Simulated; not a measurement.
The relaxed structure here is a generated cell of Rh: the first start was made by placing the elements on the sites of a structure type, and the end was not matched to a known phase here, so it may be hypothetical. Known forms of Rh include space group No. 225.

A relaxed structure of Rh. Level of theory: r2SCAN (plane waves to 500 eV, PAW, scalar-relativistic).

```cif
data_Rh4
_chemical_formula_sum 'Rh4'
_space_group_name_H-M_alt 'P 1'
_space_group_IT_number 1
_cell_length_a 2.68864
_cell_length_b 2.68864
_cell_length_c 8.77975
_cell_angle_alpha 90.000
_cell_angle_beta 90.000
_cell_angle_gamma 120.000
loop_
_space_group_symop_operation_xyz
  'x, y, z'
loop_
_atom_site_label
_atom_site_type_symbol
_atom_site_fract_x
_atom_site_fract_y
_atom_site_fract_z
_atom_site_occupancy
Rh1 Rh 0.00000 0.00000 0.00000 1
Rh2 Rh 0.00000 0.00000 0.50000 1
Rh3 Rh 0.33333 0.66667 0.25000 1
Rh4 Rh 0.66667 0.33333 0.75000 1
```

Question: Determine the symmetry and give the standard cell with its independent sites.

Answer: Space group P6₃/mmc (No. 194); a = b = 2.689 Å, c = 8.780 Å, α = β = 90.00°, γ = 120.00°

```tsv
atom	site	symmetry	x	y	z
Rh	2a	-3m.	0.0000	0.0000	0.0000
Rh	2c	-6m2	0.3333	0.6667	0.2500
```

This is the AFLOW prototype A_hP4_194_ac (A3', as in La).

Question: Give the shortest distances between elements (the closest pairs, up to four, under 3.6 Å).

Answer: Rh–Rh 2.69 Å.

| Item | Value |
|---|---|
| Volume per atom | 13.74 Å³ |
| Density | 12.44 g/cm³ |
| Band gap | zero (metallic) |
| Density of states at the Fermi level | about 1.3 states/eV/atom (0.05 eV Fermi–Dirac broadening, 20×20×6 k-mesh) |

No spin polarisation in the result.

The run could not lose the symmetry of its start; a randomly shaken copy of 8 atoms returns to this structure.

All atoms sit on sites fixed by symmetry, so only the cell could relax.
